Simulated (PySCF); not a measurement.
A molecule has these computed properties:

```
Item                                                                                              Result
--------------------------------------------------------------------------------------------  ----------
orbital gap (r2SCAN/def2-TZVP, PySCF; gas phase, geometry r2SCAN-D4/def2-SVP)                    5.18 eV
dipole moment (PBE/def2-TZVP, PySCF; gas phase, geometry r2SCAN-D4/def2-SVP)                      0.28 D
mean static polarisability (r2SCAN/def2-TZVP, PySCF; gas phase, geometry r2SCAN-D4/def2-SVP)  50.8 bohr³
highest occupied level (r2SCAN/def2-TZVP, PySCF; gas phase, geometry r2SCAN-D4/def2-SVP)        -5.15 eV
dipole moment (r2SCAN/def2-TZVP, PySCF; gas phase, geometry r2SCAN-D4/def2-SVP)                   0.30 D
mean static polarisability (PBE/def2-TZVP, PySCF; gas phase, geometry r2SCAN-D4/def2-SVP)     51.8 bohr³
highest occupied level (PBE/def2-TZVP, PySCF; gas phase, geometry r2SCAN-D4/def2-SVP)           -4.94 eV
orbital gap (PBE/def2-TZVP, PySCF; gas phase, geometry r2SCAN-D4/def2-SVP)                       4.73 eV
```

Which substance is it?
A) C2H7BrSi (SMILES C[SiH](C)Br)
B) C4H5FO (SMILES O=C1CC[C@@H]1F)
C) C4H5FO (SMILES CC1=C(F)CO1)
D) C2H5FOSi2 (SMILES FC1=CO[SiH2][SiH2]1)

C, C4H5FO (SMILES CC1=C(F)CO1). The others differ: C4H5FO (SMILES O=C1CC[C@@H]1F) has dipole moment 3.44 D (PBE/def2-TZVP, PySCF; gas phase, geometry ωB97X-D3(BJ)/def2-SVP) and orbital gap 3.62 eV (PBE/def2-TZVP, PySCF; gas phase, geometry ωB97X-D3(BJ)/def2-SVP); C2H7BrSi (SMILES C[SiH](C)Br) has dipole moment 2.19 D (PBE/def2-TZVP, PySCF; gas phase, geometry PBE0-D3(BJ)/def2-SVP) and dipole moment 2.27 D (r2SCAN/def2-TZVP, PySCF; gas phase, geometry PBE0-D3(BJ)/def2-SVP); C2H5FOSi2 (SMILES FC1=CO[SiH2][SiH2]1) has dipole moment 1.43 D (PBE/def2-TZVP, PySCF; gas phase, geometry PBE0-D3(BJ)/def2-SVP) and mean static polarisability 80.8 bohr³ (PBE/def2-TZVP, PySCF; gas phase, geometry PBE0-D3(BJ)/def2-SVP).
